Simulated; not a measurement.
**Pa₃Cu (antiAuCu3 structure)**

Computed with an electronic-structure code (plane waves, PAW, 420 eV cutoff): PBEsol, scalar-relativistic, collinear spin, Γ-centred 8×8×8 mesh, 0.05 eV Gaussian smearing. The datasets are the program's generated set soft_2.

```cif
data_structure
_symmetry_space_group_name_H-M 'Pm-3m'
_symmetry_Int_Tables_number 221
_cell_length_a 4.3819
_cell_length_b 4.3819
_cell_length_c 4.3819
_cell_angle_alpha 90.000
_cell_angle_beta 90.000
_cell_angle_gamma 90.000
_cell_volume 84.14
loop_
_atom_site_label
_atom_site_type_symbol
_atom_site_symmetry_multiplicity
_atom_site_Wyckoff_symbol
_atom_site_fract_x
_atom_site_fract_y
_atom_site_fract_z
_atom_site_occupancy
Pa1 Pa 3 c 0.00000 0.50000 0.50000 1
Cu1 Cu 1 a 0.00000 0.00000 0.00000 1
```

The start was a prototype's sites filled with these elements, not a measured cell.

Magnetic state: non-magnetic, site spin moments none.

The cell above was scaled in volume, its shape and atoms being fixed by the lattice's symmetry. Energies are counted from the cell above.

The cell is relaxed to zero pressure at this level.

| V (Å³/atom) | ΔE (meV/atom) | P (GPa) |
| --- | --- | --- |
| 20.19 | 12.4 | 4.9 |
| 20.61 | 2.9 | 2.3 |
| 21.03 | 0.0 | 0.0 |
| 21.45 | 2.9 | -2.1 |
| 21.88 | 11.1 | -4.0 |

Question: What do the points give for the equilibrium volume, the bulk modulus and its pressure derivative (third-order Birch–Murnaghan)?

Answer: V0 = 21.03 Å³/atom, B0 = 111 GPa, B0′ = 4.3.

B0·V0 = 111.4 GPa × 21.03 Å³ = 14.62 eV/atom sets the scale: near the minimum ΔE ≈ ½ B0 V0 x², with x = V/V0 − 1, and a pressure of 1.1 GPa squeezes the volume by about 1 %. At the ends of the curve: x = −4.0 % predicts 11.5 meV/atom and the run gives 12.4; x = +4.0 % predicts 11.9 meV/atom and the run gives 11.1. The lopsidedness is anharmonic: atoms resist being pushed together more than being pulled apart.

Spin–orbit coupling, which matters for such heavy elements, is left out. The starting moments died out; a magnetic state reached from other starts isn't excluded. The run is a metal.

Timing: 5 of the runs behind this (inputs of 4 atoms) took 15 to 27 s of wall time each (median 16 s), on 4 threads (processor not recorded). The program was a development build.
